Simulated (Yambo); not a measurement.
Yambo run on WTe$_{2}$ (space group P6_3/mmc, No. 194). The wavefunctions are PBE (stringent potentials; pw.x of Quantum ESPRESSO, ONCV potentials, scalar-relativistic) ones on a 3×3×1 mesh (62 occupied bands); a = 3.499 Å, b = 3.499 Å, c = 13.730 Å, α = 90.00°, β = 90.00°, γ = 120.00°.

Yambo input:

```
rim_cut
HF_and_locXC
RandQpts= 1000000
RandGvec= 1 Ry
EXXRLvcs= 106.6 Ry
VXCRLvcs= 426.4 Ry
% QPkrange
 1 | 1 | 62 | 63 |
 3 | 3 | 62 | 63 |
%
```

k points by index: 1 = Γ, 3 = K.

Resulting energies as the program prints them:

```
#    K-point    Band    Eo [eV]    Ehf [eV]    Vxc [eV]    Vnlxc [eV]
#
    1    62    -0.032565    0.030544    -15.49059    -15.42749
    1    63    2.924353    7.193674    -14.79551    -10.52619
    3    62    0.000000    -0.376690    -15.08329    -15.45998
    3    63    1.068843    5.897288    -15.69152    -10.86308
```
Exchange alone, without screening.

Spin-orbit coupling is not included.

Geometry relaxed with PBE+D3(BJ).

The structure is a Materials Project entry; no match was found in the copy of COD used, and its stability was not checked.
